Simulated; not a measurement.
Relaxed-ion elastic tensor of AlPd (CsCl type, Pm-3m) in GPa (Voigt order), DFT-r²SCAN with PAW potentials; density 7.79 g/cm³, 14.21 Å³ per atom.

```
 213   150   150   0.0   0.0   0.0
 150   213   150   0.0   0.0   0.0
 150   150   213   0.0   0.0   0.0
 0.0   0.0   0.0  91.6   0.0   0.0
 0.0   0.0   0.0   0.0  91.6   0.0
 0.0   0.0   0.0   0.0   0.0  91.6
```

**Question.** Is the crystal mechanically stable?

**Answer.** Yes: the smallest eigenvalue of C is 63.1 GPa.

**Question.** Work out the Voigt, Reuss and Hill averages.

**Answer.** K_V = 171, K_R = 171, K_H = 171; G_V = 67.6, G_R = 52.0, G_H = 59.8 GPa.

**Question.** Give Young's modulus, Poisson's ratio, Pugh's ratio and the universal anisotropy index.

**Answer.** E = 9KG/(3K + G) = 161 GPa; ν = 0.34; K/G = 2.85 (ductile by the Pugh limit of 1.75); A_U = 5G_V/G_R + K_V/K_R − 6 = 1.50.

**Question.** Estimate the sound speeds and the Debye temperature.

**Answer.** v_l = √((K + 4G/3)/ρ) = 5670 m/s, v_t = √(G/ρ) = 2770 m/s, mean 3110 m/s; Θ = (h/k)(3n/4πV)^(1/3) v_m = 382 K.

**Question.** Give the Zener ratio and Young's modulus along [100], [110] and [111].

**Answer.** A = 2C44/(C11 − C12) = 2.90; 1/E = S11 − 2(S11 − S12 − S44/2)Γ with Γ = 0, 1/4, 1/3 gives 89.1, 166, 233 GPa.

**Question.** Solve the Christoffel equation for the three sound speeds along [100], [110], [111].

**Answer.** Eigenvalues of C_ijkl n_j n_l equal ρv². In km/s, slowest first: [100] 3.43, 3.43, 5.22; [110] 2.01, 3.43, 5.92; [111] 2.57, 2.57, 6.13.

The start of the workflow was typed in or built on a structure type; the Crystallography Open Database copy checked does not list it. Whether it is the stable phase at ambient conditions was not checked. The r²SCAN relaxation kept the symmetry of its start; its stability against distortions is not shown here. The run is not spin-polarised. As this level gives no gap, shear constants depend on the k-mesh and smearing (Fermi–Dirac, 0.1 eV here).

Potentials: the earlier of the program's two PAW sets.
